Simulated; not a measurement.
AlAs:
```cif
data_AlAs
_chemical_formula_sum 'As1 Al1'
_space_group_name_H-M_alt 'P 1'
_space_group_IT_number 1
_cell_length_a 4.01486
_cell_length_b 4.01486
_cell_length_c 4.01486
_cell_angle_alpha 60.000
_cell_angle_beta 60.000
_cell_angle_gamma 60.000
loop_
_space_group_symop_operation_xyz
  'x, y, z'
loop_
_atom_site_label
_atom_site_type_symbol
_atom_site_fract_x
_atom_site_fract_y
_atom_site_fract_z
_atom_site_occupancy
As1 As 0.75000 0.75000 0.75000 1
Al1 Al 0.00000 0.00000 0.00000 1
```

Relaxed with r²SCAN.

Question: Decompose the optical modes at the zone centre into irreducible representations, and say which are infrared and Raman allowed.

Answer: Point group -43m: Γ_opt = T2. Infrared: T2. Raman: T2.

Question: Assign frequencies (DFPT, plane-wave PAW r²SCAN; without the LO–TO term).

Answer: T2 358 cm⁻¹.

Space group F-43m (zinc blende). The cell was relaxed with r²SCAN under the symmetry of its start; phonons on a q-mesh show no instability.

Potentials: the later of the program's two PAW sets.
